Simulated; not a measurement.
TaSe₂:
```xyz
39
Lattice="12.3178 0.0000 0.0000 -6.1589 10.6675 0.0000 0.0000 0.0000 6.2078" Properties=species:S:1:pos:R:3 pbc="T T T"
Ta     0.0000     0.0000     0.0000
Se     0.4523     1.8641     1.7567
Se     1.8405     0.5403     4.4510
Ta    -0.9021     3.0612     6.2053
Se    -0.5667     5.1786     1.5734
Se     0.9171     3.7632     4.4761
Ta    -2.0456     6.7911     0.0123
Se    -1.3908     8.5690     1.5734
Se     0.0000     7.1117     4.6451
Ta    -3.0567     9.9182     6.2053
Se     3.7175     1.0874     1.7317
Se    -0.9708    10.3565     4.6546
Ta     2.2001     2.3119     0.0024
Se     2.8634     4.3376     1.5531
Se     4.2014     3.0801     4.6344
Ta     1.3005     5.5004     0.0123
Se     1.9575     7.5875     1.5734
Se     3.2955     6.3300     4.6546
Ta     0.7452     9.0436     0.0123
Se     7.1297     0.3110     1.5531
Se     2.4414     9.5802     4.4761
Ta     5.4137     1.6240     6.1954
Se     6.1589     3.5558     1.5627
Se     7.5497     2.0985     4.6344
Ta     4.8584     5.1671     6.1954
Se     5.2418     6.9044     1.7317
Se     6.7256     5.4890     4.6344
Ta     3.9588     8.3557     6.2053
Se     4.3184    10.1272     1.7567
Se     5.7066     8.8035     4.4510
Ta     9.2156     0.7494     0.0024
Se     9.5173     2.6758     1.7317
Se    10.9296     1.3237     4.4510
Ta     8.2046     3.8764     6.1954
Se     8.4836     6.0190     1.5531
Se    -2.3247     4.6486     4.6546
Ta     7.0610     7.6063     0.0024
Se    -4.7707     9.3438     1.7567
Se    -3.3584     7.9917     4.4761
```

Relaxed with LDA. Special points in fractions of this cell's reciprocal vectors: Γ (0.000, 0.000, 0.000); M (0.500, 0.000, 0.000); K (0.333, 0.333, 0.000); A (0.000, 0.000, 0.500); L (0.500, 0.000, 0.500); H (0.333, 0.333, 0.500); H2 (0.333, 0.333, -0.500).

Question: List the band energies nearest the Fermi level at these points for the unnamed program at the LDA level (PAW).

Answer: In eV from the Fermi level; about four levels below and three above (degenerate sets whole), none deeper than 8.9 eV; points with the same levels are listed once.

```json
[
 {"k": "Γ", "below": "-0.54 -0.41 -0.17 -0.17", "above": "0.36 0.36 0.37"},
 {"k": "M", "below": "-0.69 -0.69 -0.54 -0.50 -0.42", "above": "0.07 0.37 0.39"},
 {"k": "K", "below": "-0.70 -0.48 -0.48 -0.35", "above": "0.13 0.13 0.59 0.59"},
 {"k": "A", "below": "-0.49 -0.49 -0.40 -0.39 -0.39", "above": "0.23 0.26 0.26"},
 {"k": "L", "below": "-0.92 -0.75 -0.31 -0.25", "above": "0.13 0.25 0.32"},
 {"k": "H", "below": "-1.15 -0.37 -0.37 -0.33", "above": "0.22 0.24 0.24"}
]
```

Space group P-3. The start of the workflow was typed in or built on a structure type; neither database checked (COD, Materials Project) lists it. COD files the formula under space group No. 2, 42, 166, 186, 194. Its standing as an ambient phase is unchecked. The LDA relaxation kept the symmetry of its start; whether a distortion lowers the energy is not shown. No spin polarisation was allowed. A crystal of weakly bound layers computed without a dispersion correction: the cell and the soft elastic constants depend strongly on that. With an odd number of electrons in the cell and no spin polarisation, the count alone makes it a metal. Scalar-relativistic: spin–orbit coupling is off unless named, which matters more the heavier the elements.

Potentials: the later of the program's two PAW sets.
